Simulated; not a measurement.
**TlYO2 in 4 trial structures**

TlYO2 was placed in 4 structures, borrowed from other compounds or built from prototypes, and relaxed with PBEsol and then r2SCAN+rVV10, symmetry kept. Energies are static, from a final single point; gaps are the least over its mesh and special points. No spin polarisation and no zero-point or thermal terms; whether a cell exists isn't addressed.

```
                   start   ends in  volume (Å³/atom)  energy, r2SCAN+rVV10 (meV/atom)  gap, r2SCAN+rVV10 (eV)    shaken (PBEsol)
    ordering on rocksalt      R-3m             16.64                                0                    1.80  returns (8 atoms)
ordering on rocksalt (c)  I4_1/amd             16.61                              273                    1.13      falls 219 meV
ordering on rocksalt (b)    P4/nmm             17.16                              137                    0.68      falls 129 meV
ordering on rocksalt (d)    P4/mmm             15.75                              640                   metal         not tested
```
Energies count from the lowest cell; the last column tells what a randomly displaced small cell does when relaxed without symmetry, which tests only the distortions that fit it.

Of the symmetric cells the lowest is the one started from ordering on rocksalt, which ends in R-3m (No. 166), 137 meV an atom below the next (ordering on rocksalt (b)). With PBEsol some shaken cells land within 15 meV an atom of the lowest symmetric one. Other structures, not tried here, could lie lower.

The falls are PBEsol's, in meV an atom on the shaken cell's own mesh; a cell that falls isn't a minimum, and its place in the table may change once it distorts.

The cells in order of energy (the first three):
- ordering on rocksalt: R-3m, 16.64 Å³ an atom. Tl is surrounded by 6 O at 2.89 Å; Y is surrounded by 6 O at 2.29 Å; O is surrounded by 3 Y at 2.29 Å and 3 Tl at 2.89 Å.
- ordering on rocksalt (b): P4/nmm, 17.16 Å³ an atom. Around Tl lie 4 O at 2.65 Å; around O lie 1 Y at 2.02 Å and 4 Tl at 2.65 Å; around O lie 5 Y at 2.37–2.51 Å; around Y lie 6 O at 2.02–2.51 Å.
- ordering on rocksalt (c): I4_1/amd, 16.61 Å³ an atom. Around Tl lie 4 O at 2.51 Å; around O lie 3 Y at 2.23–2.51 Å and 2 Tl at 2.51 Å; around Y lie 6 O at 2.23–2.51 Å.

The lowest symmetric cell:
```yaml
crystal:
  lattice:
    - [1.73323, 1.00068, 6.39708]
    - [-1.73323, 1.00068, 6.39708]
    - [0.00000, -2.00137, 6.39708]
  atoms:
    - { symbol: Tl, position: [0.00000, 0.00000, 0.00000] }
    - { symbol: Y, position: [0.50000, 0.50000, 0.50000] }
    - { symbol: O, position: [0.22465, 0.22465, 0.22465] }
    - { symbol: O, position: [0.77535, 0.77535, 0.77535] }
```

Spin-orbit coupling is left out; in compounds of Pb, Bi, Tl or Hg it can lower a gap by up to about 1 eV, split its edges or invert the bands.

Wall-clock times with 4 to 8 atoms in the input: r2SCAN+rVV10 single point (4 runs), 20 to 28 s each; r2SCAN+rVV10 relaxation (4 runs), 48 s to 1.8 min each; PBEsol relaxation (7 runs), 27 s to 11 min each. They ran on 2 to 4 threads of various AMD EPYC, Arm Neoverse and Intel Xeon processors. Launch command of the longest: `dft run input.yaml --threads 4 --pin off --max-ram 4608MiB --backend cpu --events-out ev --progress --plain --runs-dir out`. This isn't a like-for-like benchmark. The hosts were shared with other jobs. The program was a development build.
